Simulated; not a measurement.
A run. Input:

Input:
```yaml
crystal:
  lattice:
    - [2.5927279081, 1.4969121557, 9.3386021727]
    - [-2.5927279081, 1.4969121557, 9.3386021727]
    - [0.0, -2.9938243113, 9.3386021727]
  atoms:
    - { symbol: W, position: [0.0894798284, 0.0894798284, 0.5858313983] }
    - { symbol: W, position: [0.5858313983, 0.0894798284, 0.0894798284] }
    - { symbol: W, position: [0.0894798284, 0.5858313983, 0.0894798284] }
    - { symbol: W, position: [0.4141686017, 0.9105201716, 0.9105201716] }
    - { symbol: W, position: [0.9105201716, 0.9105201716, 0.4141686017] }
    - { symbol: W, position: [0.9105201716, 0.4141686017, 0.9105201716] }
    - { symbol: W, position: [0.1673331627, 0.1673331627, 0.1673331627] }
    - { symbol: W, position: [0.8326668373, 0.8326668373, 0.8326668373] }
    - { symbol: W, position: [0.0, 0.0, 0.0] }
    - { symbol: W, position: [0.4545117832, 0.4545117832, 0.4545117832] }
    - { symbol: W, position: [0.5454882168, 0.5454882168, 0.5454882168] }
    - { symbol: W, position: [0.3471471241, 0.3471471241, 0.3471471241] }
    - { symbol: W, position: [0.6528528759, 0.6528528759, 0.6528528759] }
kpoints:
  mp_grid: { grid: [9, 9, 9] }
basis: { xc_grid: 2 }
hamiltonian:
  xc: pbe
  pseudopotentials: { paw: { folder: ./paw }, kind: paw }
scf:
  occupations: { method: gaussian, width: 0.1 }
relax:
  f_tol: 0.01
  max_steps: 60
  cell: { stress_tol: 0.015 }
output: { eigenvalues: true }
```

Output (shortened):

```
basis.fft_grid_basis auto: the FFT boxes are laid along the combinations [[1, 0, -1], [0, 1, -1], [0, 0, 1]] of the cell's own vectors, 5.185, 5.185 and 9.807 …
Pseudopotential: W, paw, valence charge 14
Functional definition: PBE
Crystal: 13 atoms, lattice volume = 217.464 Å³
Basis set: ecut = 420 eV, 4237 PW (Γ), FFT grids on a1−a3, a2−a3, a3, exchange–correlation on 72×72×144 points (8 copies of the dense FFT grid, shifted against one another)
Bands: 110, of which v1, the nominal top of the filled ones, is band 91 counted from 1 (90 counted from 0)
Symmetry: 12 space group operations
Space group: R-3m (ITA 166), of the structure as read, at distance tolerance 6.0e-5 Å
k-points: 85 of 729
SCF 1 converged in 8 iterations: F = -135012.371280 eV  dr2 = 1.28e-8
relax step   1: F+E_penalty+E_count = -135012.37127978 eV  Δ(F+E_penalty+E_count) = +0.000e0 eV  max|allowed force component| = 1.404e-2 eV/Å  Δτ_max = 0.0000 Å  P = +0.022 GPa  Ω = 217.464 Å³  (8 SCF iters, dr2 threshold 1.00e-7 eV, accepted)
Crystal: 13 atoms, lattice volume = 217.501 Å³
Basis set: ecut = 420 eV, 4249 PW (Γ), FFT grids on a1−a3, a2−a3, a3, exchange–correlation on 72×72×144 points (8 copies of the dense FFT grid, shifted against one another)
SCF 2 converged in 6 iterations: F = -135012.371281 eV  dr2 = 4.87e-11
relax step   2: F+E_penalty+E_count = -135012.37128126 eV  Δ(F+E_penalty+E_count) = -1.484e-6 eV  max|allowed force component| = 2.135e-2 eV/Å  Δτ_max = 0.0038 Å  P = -0.048 GPa  Ω = 217.501 Å³  energy of the carried Pulay correction = -2.123e-5 eV  (6 SCF …
Crystal: 13 atoms, lattice volume = 217.473 Å³
SCF 3 converged in 6 iterations: F = -135012.371365 eV  dr2 = 1.71e-11
relax step   3: F+E_penalty+E_count = -135012.37136473 eV  Δ(F+E_penalty+E_count) = -8.347e-5 eV  max|allowed force component| = 7.092e-3 eV/Å  Δτ_max = 0.0011 Å  P = -0.008 GPa  Ω = 217.473 Å³  energy of the carried Pulay correction = -5.192e-6 eV  (6 SCF …
Crystal: 13 atoms, lattice volume = 217.473 Å³
SCF 4 converged in 7 iterations: F = -135012.371366 eV  dr2 = 7.96e-17
relax step   4: F+E_penalty+E_count = -135012.37136596 eV  Δ(F+E_penalty+E_count) = -1.235e-6 eV  max|allowed force component| = 7.088e-3 eV/Å  Δτ_max = 0.0000 Å  P = -0.008 GPa  Ω = 217.473 Å³  stress off target by 9.97e-3 GPa  SCF on the basis re-selected …
SCF converged after 7 iterations
Stability not checked: this state was not tested for a lower state beside it, because too few of the mixer's solves of this state at the end of the SCF gave a …
Free energy (F): -135012.371366 eV
Harris-Foulkes:  -135012.371366 eV  (|F-HF|=0.00e0)
Internal energy: -135012.296886 eV  (E = F + TS)
E sigma→0 (E₀):  -135012.334126 eV
Entropy (-TS):   -0.074480 eV (-5.729 meV/atom)
Fermi energy:    20.791473 eV
--- Per-component energies (eV) ---
  E_band       = -1333.042580
  E_kinetic    = 5467.077615
  E_local      = -7900.955985  (includes V_loc(G=0)·N_el)
  E_nonlocal   = -329.366498
  E_hartree    = 3269.935834
  E_xc         = -3472.841276
  E_vxc        = -2997.746545  (∫ρ·V_xc dr)
  E_paw        = -111511.623698  (= ΣΔE_a)
  E_vpaw       = -2111.924811  (= ΣTr[D̂ρ^β])
  E_aug_tail   = 0.001977  (compensation charges beyond the density's cutoff)
  E_ewald      = -20534.524854
  E_smearing   = -0.074480  (= −TS)
  E_closure    = 0.000000  (closes the sum)
  Σ components = -135012.371366   (vs F -135012.371366, Δ=0.00e0)
--- Forces (eV/Å), atoms counted from 1 ---
  atom   1  W      0.00000000     0.00570010     0.00034558
  atom   2  W     -0.00493644    -0.00285005     0.00034558
  atom   3  W      0.00493644    -0.00285005     0.00034558
  atom   4  W      0.00493644     0.00285005    -0.00034558
  atom   5  W      0.00000000    -0.00570010    -0.00034558
  atom   6  W     -0.00493644     0.00285005    -0.00034558
  atom   7  W      0.00000000     0.00000000     0.00169439
  atom   8  W      0.00000000     0.00000000    -0.00169439
  atom   9  W      0.00000000     0.00000000     0.00000000
  atom  10  W      0.00000000     0.00000000    -0.00708827
  atom  11  W      0.00000000     0.00000000     0.00708827
  atom  12  W      0.00000000     0.00000000     0.00304383
  atom  13  W      0.00000000     0.00000000    -0.00304383
  max |Σ_I F_I| component: 6.65e-18 eV/Å
--- Stress (GPa, compression-positive) ---
       -0.009970       0.000000       0.000000
        0.000000      -0.009970       0.000000
        0.000000       0.000000      -0.004593
  P = ⅓ Tr σ = -0.0082 GPa (-0.082 kbar)
--- Band table (eV; the first three rows and the last of 85) ---
  k-point 0: bands = ["-53.5084", "-53.4905", "-53.3407", "-53.3121", "-52.9541", "-52.9059", "-52.8868", "-52.8447", "-52.7599", "-52.7032", "-52.7032", "-52.7032", "-52.7032", "-18.3639", "-18.3066", "-17.8457", "-17.7768", "-17.7768", "-17.7532", …
  k-point 1: bands = ["-53.5079", "-53.4910", "-53.3399", "-53.3129", "-52.9524", "-52.9024", "-52.8839", "-52.8439", "-52.7611", "-52.7079", "-52.7065", "-52.7032", "-52.7032", "-18.3269", "-18.2673", "-17.8394", "-17.7772", "-17.7759", "-17.7424", …
  k-point 2: bands = ["-53.5064", "-53.4923", "-53.3377", "-53.3150", "-52.9484", "-52.8931", "-52.8754", "-52.8409", "-52.7655", "-52.7211", "-52.7147", "-52.7032", "-52.7032", "-18.2259", "-18.1616", "-17.8216", "-17.7782", "-17.7605", "-17.7316", …
  k-point 84: bands = ["-53.5079", "-53.4910", "-53.3399", "-53.3129", "-52.9505", "-52.9137", "-52.8631", "-52.8557", "-52.7608", "-52.7080", "-52.7065", "-52.7032", "-52.7032", "-18.3652", "-18.2160", "-17.7848", "-17.7838", "-17.7678", "-17.7256", …
--- Relaxed structure (3 steps of the walk, 3 accepted, 1 SCFs on fresh bases) ---
  F+E_penalty+E_count = -135012.37136596 eV   max|allowed force component| = 7.088e-3 eV/Å   (the final SCF, on the basis selected at the relaxed cell)
  cell:  # Å, volume = 217.4728 Å³
    - [2.593318906257502, 1.4972533686389757, 9.334744369782028]
    - [-2.593318906257502, 1.4972533686389757, 9.334744369782028]
    - [0.0, -2.9945067372279706, 9.334744369790045]
  atoms:
    - { symbol: W, position: [0.08945940097136579, 0.08945940097136579, 0.5858889832400247] }
    - { symbol: W, position: [0.5858889832400247, 0.08945940097136582, 0.08945940097136582] }
    - { symbol: W, position: [0.08945940097136582, 0.5858889832400247, 0.08945940097136582] }
    - { symbol: W, position: [0.4141110167599751, 0.9105405990286342, 0.910540599028634] }
    - { symbol: W, position: [0.9105405990286342, 0.9105405990286342, 0.41411101675997525] }
    - { symbol: W, position: [0.9105405990286342, 0.4141110167599751, 0.910540599028634] }
    - { symbol: W, position: [0.16733618387641538, 0.16733618387641538, 0.16733618387641538] }
    - { symbol: W, position: [0.8326638161235848, 0.8326638161235848, 0.8326638161235848] }
    - { symbol: W, position: [0.0, 0.0, 0.0] }
    - { symbol: W, position: [0.45448944402785524, 0.45448944402785524, 0.45448944402785524] }
    - { symbol: W, position: [0.5455105559721449, 0.5455105559721449, 0.5455105559721448] }
    - { symbol: W, position: [0.34726094034534516, 0.34726094034534516, 0.3472609403453451] }
    - { symbol: W, position: [0.652739059654655, 0.652739059654655, 0.652739059654655] }
```

Cost: roughly 10 core-minutes on shared cores.

The start of the workflow was typed in or built on a structure type; neither database checked (COD, Materials Project) lists it. It is not the phase usual at ambient conditions (space group No. 229). The PBE relaxation kept the symmetry of its start; whether a distortion lowers the energy is not shown. No spin polarisation was allowed. Scalar-relativistic: spin–orbit coupling is off unless named, which matters more the heavier the elements.

Potentials: the earlier of the program's two PAW sets.

The program is a plane-wave DFT code.
